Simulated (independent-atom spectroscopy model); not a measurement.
Calculated: specular X-ray reflectivity by Parratt recursion with Névot-Croce roughness and Henke factors; no beam divergence or background; θ is the grazing angle of incidence, not 2θ. Photon energy 17479.3 eV (λ = 0.7093 Å).

Question: A film of InSb lies on Al₂O₃ (density 3.95 g/cm³, roughness 0.27 nm). What thickness, density and surface roughness give this curve?

(θ (°), log₁₀ R): (0.070, -0.01), (0.090, -0.02), (0.110, -0.03), (0.130, -0.06), (0.150, -0.50), (0.170, -1.18), (0.190, -1.53), (0.210, -1.60), (0.230, -1.81), (0.250, -2.15), (0.270, -2.38), (0.290, -2.40), (0.310, -2.44), (0.330, -2.62), (0.350, -2.88), (0.370, -3.05), (0.390, -3.03), (0.410, -3.04), (0.430, -3.16), (0.450, -3.39), (0.470, -3.57), (0.490, -3.56), (0.510, -3.52), (0.530, -3.60), (0.550, -3.79), (0.570, -4.01), (0.590, -4.04), (0.610, -3.97), (0.630, -3.98), (0.650, -4.13), (0.670, -4.36), (0.690, -4.49), (0.710, -4.41), (0.730, -4.36), (0.750, -4.44), (0.770, -4.66), (0.790, -4.88), (0.810, -4.86), (0.830, -4.76), (0.850, -4.76), (0.870, -4.92), (0.890, -5.19), (0.910, -5.30), (0.930, -5.18), (0.950, -5.11), (0.970, -5.19), (0.990, -5.44), (1.010, -5.70), (1.030, -5.64), (1.050, -5.48)

Answer: The curve was made with thickness 18.3 nm, density 5.31 g/cm³ and roughness 0.45 nm. In a fit the fringe spacing fixes the thickness, the fringe contrast, and the critical angle where the film's is the higher one, the density, and the decay at high angle the roughness. Three successive clear minima on this grid, from 0.79° to 1.01°, give λ/(2Δsin θ) ≈ 18 nm without a refraction correction.
